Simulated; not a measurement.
The relaxed structure here is a generated cell of Hf: the first start was made by placing the elements on the sites of a structure type, and the end was not matched to a known phase here, so it may be hypothetical. Known forms of Hf include space group No. 194.

One stationary structure of Hf. The numbers are results of r2SCAN (plane waves to 500 eV, PAW, scalar-relativistic), not measurements.

```
CELL_PARAMETERS angstrom
      0.00000     3.23634     3.23634
      3.23634     0.00000     3.23634
      3.23634     3.23634     0.00000
ATOMIC_POSITIONS crystal
  Hf 0.25000 0.25000 0.25000
  Hf 0.00000 0.00000 0.00000
```

Task: Find the space group and the Wyckoff positions (tolerance 0.01 Å).

Result: Space group Fd-3m, origin choice 1 (No. 227); a = b = c = 6.473 Å, α = β = γ = 90.00°

| atom | site | symmetry | x | y | z |
|---|---|---|---|---|---|
| Hf | 8b | -43m | 0.5000 | 0.5000 | 0.5000 |

This is the diamond type. The choice of site is not unique: 8a at (0, 0, 0), which fits the coordinates as given, describes the same structure with the origin shifted.

Task: Give the shortest distances between elements (the closest pairs, up to four, under 3.6 Å).

Result: Hf–Hf 2.80 Å.

```json
{
  "volume_per_atom": "33.90 Å³",
  "band_gap": "zero (metallic)",
  "Density of states at the Fermi level": "about 2.6 states/eV/atom (0.05 eV Fermi–Dirac broadening, 13×13×13 k-mesh)"
}
```

No spin polarisation in the result. A magnetic state may lie lower.

The run could not lose the symmetry of its start, so the end can be a saddle point.

All atoms sit on sites fixed by symmetry, so only the cell could relax.
